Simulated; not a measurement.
A: In2Ge2O7 (space group C2/m), a = 6.6545 Å, b = 8.8677 Å, c = 4.9604 Å, α = γ = 90.00°, β = 102.09°
B: Ni$_{2}$P (space group P-62m), a = b = 5.8048 Å, c = 3.3184 Å, α = β = 90.00°, γ = 120.00°
C: InSb (space group Cmcm), a = 6.0093 Å, b = 6.2454 Å, c = 17.3088 Å, α = β = γ = 90.00°

Scan: energy against volume (even scaling of the relaxed cell, symmetry kept). One method and one kind of scan serve all of them; meshes and ranges differ. All were relaxed with their symmetry unable to fall. Ni2P is run without spin polarisation. Spin-orbit coupling is left out. This structure of InSb comes from the Materials Project and wasn't matched to a measured cell, so whether it has been observed is unchecked; the measured ambient cells at hand have space group No. 216.

Q: Order them by bulk modulus at fixed cell shape (fitted) (highest first) at the level PBEsol (plane waves to 420 eV, PAW, scalar-relativistic).

A: B (220 GPa), A (140 GPa), C (48.5 GPa)

(A scan under strain: stresses follow from slopes of the energy per volume, elastic moduli from its curvatures.)
